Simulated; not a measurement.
**AlCo2Si2 and its competing phases**

The calculation used DFT PBE, scalar-relativistic, plane waves, PAW. Settings: cutoff 420 eV, Γ-centred meshes spaced at most about 0.3 Å⁻¹, and about 0.25 Å⁻¹ or finer for metals (2π included), Gaussian smearing. No spin polarisation.

Energies over the elements count from the elements' standard structures at the same level, with no fitted energy shifts.

These are static total energies at zero pressure.

The competitors are the elements and 12 reference phases of this chemical system (from databases or known types, among them Al3Co, Al5Co2, Al9Co2, AlCo, AlCo2Si2, AlCo3, AlCo4, Co2Si), relaxed at the same level; some compounds that the Crystallography Open Database lists (Al11Co6Si6, Al13Co4) aren't among them, so the margin is a lower bound.

The candidate was reached from: a relaxed cell, shaken at random and relaxed again.

```
Al Co Si
1.0
     3.92069   -1.43559    0.00000
     3.92069    1.43559    0.00000
    -1.30034    0.00000    5.79145
Al Co Si
1 2 2
Cartesian
  3.0374 0.0000 0.1186
  1.5937 0.0000 3.5854
  7.2974 0.0000 2.0638
  5.1009 0.0000 1.7391
  3.8023 0.0000 4.0760
```

Question: Where does it stand against these competitors?

Answer: Not stable. Its formation energy is -0.369 eV/atom. The lowest competing mixture at this composition is this:

| phase | space group | source | share of atoms | ΔE_f (eV/atom) |
| --- | --- | --- | --- | --- |
| Al5Co2 | P6_3/mmc (No. 194) | Materials Project | 0.2800 | -0.452 |
| CoSi2 | Fm-3m (No. 225) | Materials Project | 0.2400 | -0.468 |
| CoSi | P2_13 (No. 198) | Materials Project | 0.4800 | -0.606 |

The mixture lies at -0.530 eV/atom, and the candidate lies at least 161 meV/atom above it (160 meV/atom from unrounded values). The candidate matches no cell in the subsets of the Crystallography Open Database and the Materials Project at hand. Whether it is a true minimum wasn't tested by phonons.
